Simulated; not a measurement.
LaSi₂Ni₂ in space group I4/mmm (No. 139; La on 2a, Si on 4e, Ni on 4d) is relaxed with plane-wave PAW r²SCAN. What lattice parameters of the conventional cell result?

a = 4.099 Å, c = 9.687 Å.

Give the free coordinates with the occupied sites.

In one choice of origin and axes:

| atom | site | symmetry | x | y | z |
|---|---|---|---|---|---|
| La | 2a | 4/mmm | 0.0000 | 0.0000 | 0.0000 |
| Si | 4e | 4mm | 0.0000 | 0.0000 | 0.3649 |
| Ni | 4d | -4m2 | 0.0000 | 0.5000 | 0.2500 |

Is it a metal or does it have a gap at this level?

No gap at this level.

The workflow started from a Materials Project entry (that database holds measured and hypothetical structures alike); the Crystallography Open Database files this formula in space group No. 139, but the cells were not matched. Whether it is the stable phase at ambient conditions was not checked. The r²SCAN relaxation kept the symmetry of its start; whether a distortion lowers the energy is not shown. No spin polarisation was allowed. Spin–orbit coupling is left out wherever it is not named.

Potentials: the later of the program's two PAW sets.
